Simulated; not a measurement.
CaSi$_{3}$Pt:
```
CELL_PARAMETERS angstrom
     -2.12876     2.12876     4.93661
      2.12876    -2.12876     4.93661
      2.12876     2.12876    -4.93661
ATOMIC_POSITIONS crystal
  Ca 0.00214 0.00214 0.00000
  Si 0.40185 0.40185 0.00000
  Si 0.26170 0.76170 0.50000
  Si 0.76170 0.26170 0.50000
  Pt 0.64403 0.64403 0.00000
```

Relaxed with PBE. Special points in fractions of this cell's reciprocal vectors: Γ (0.000, 0.000, 0.000); X (0.000, 0.000, 0.500); P (0.250, 0.250, 0.250); N (0.000, 0.500, 0.000); M (0.500, 0.500, -0.500); S (0.296, 0.704, -0.296); S0 (-0.296, 0.296, 0.296); R (-0.093, 0.093, 0.500); G (0.500, 0.500, -0.093).

**Question.** List the band energies nearest the Fermi level at these points for PBE (plane waves, PAW).

**Answer.** In eV from the Fermi level; about four levels below and three above (degenerate sets whole), none deeper than 8.9 eV; points with the same levels are listed once.

```json
[
 {"k": "Γ", "below": "-3.44 -2.97 -2.15 -2.15", "above": "0.20 0.24 0.24"},
 {"k": "X", "below": "-3.62 -3.08 -2.46 -2.21", "above": "1.89 3.30 3.30"},
 {"k": "P", "below": "-3.97 -2.53 -2.53 -2.52", "above": "1.32 3.53 3.53"},
 {"k": "N", "below": "-2.24 -1.30 -0.39 -0.04", "above": "1.92 2.15 2.32"},
 {"k": "M", "below": "-3.21 -3.21 -2.34 -0.84", "above": "1.66 1.66 1.88"},
 {"k": "S", "below": "-2.55 -2.12 -1.58 -0.19", "above": "0.42 1.72 2.86"},
 {"k": "R", "below": "-3.50 -3.07 -1.93 -1.86", "above": "1.80 3.17 3.44"}
]
```

Space group I4mm. The workflow started from a Materials Project entry (that database holds measured and hypothetical structures alike); the Crystallography Open Database copy checked does not list it. Its standing as an ambient phase is unchecked. Symmetry was held in the PBE relaxation; of distortions, only those at the zone centre were tested. The run is not spin-polarised. Scalar-relativistic: spin–orbit coupling is off unless named, which matters more the heavier the elements.

Potentials: the later of the program's two PAW sets.
